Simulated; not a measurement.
**Bi-209 nuclear quadrupole resonance in BiTe under strain**

Cell: a COD entry, relaxed with PBE at fixed cell and then changed (z compressed by 3 %, ions relaxed).

```xyz
2
Lattice="0.0000 3.2350 3.1380 3.2350 0.0000 3.1380 3.2350 3.2350 0.0000" Properties=species:S:1:pos:R:3 pbc="T T T"
Bi    0.0000    0.0000    0.0000
Te    3.2350    3.2350    3.1379
```

Sites (sets of like atoms) are named by element and the number of their first atom in this list.

Level of theory: DFT, PBE, plane waves and PAW, scalar-relativistic, 420 eV cutoff, Γ-centred 13×13×13 k-points, Fermi–Dirac smearing 0.05 eV.

Bi-209: I = 9/2, Q = -516.0 mb (year-2017 value). Static lattice, zero field.

(1) At which frequencies do the Bi-209 NQR lines lie?

Results:

(1) For I = 9/2 and η = 0 the lines are |C_Q|/24 times 1, 2, 3 and 4; η shifts the lowest up most.

| site | atoms | V_zz (10²¹ V/m²) | C_Q (MHz) | η | line frequencies (MHz) |
| --- | --- | --- | --- | --- | --- |
| Bi | 1 | 6.73 | -83.9 | 0.00 | 3.50, 7.00, 10.5, 14.0 |

An axis of threefold or higher order runs through Bi, so V_zz lies along it and η is zero.

The run finds no gap above 0.1 eV (a metal, or nearly one), so the gradients can move by 10 % or more with the k-mesh. Spin–orbit coupling is left out, which by the program's warning shifts gradients at and beside heavy atoms such as Bi by some per cent, and by up to a factor of two. Newer work puts Q(²⁰⁹Bi) near −420 mb, which would lower these couplings by about a fifth.

The run behind this (2 atoms in its input) took 15 s of wall time on one thread of Intel Xeon Platinum 8488C (Sapphire Rapids), with a peak memory of 0.61 GiB. Launch command: `dft run input.yaml --threads 1 --pin off --max-ram 3072MiB --backend cpu --events-out ev --progress --plain --runs-dir out`. The host was shared with other jobs. The program was a development build.
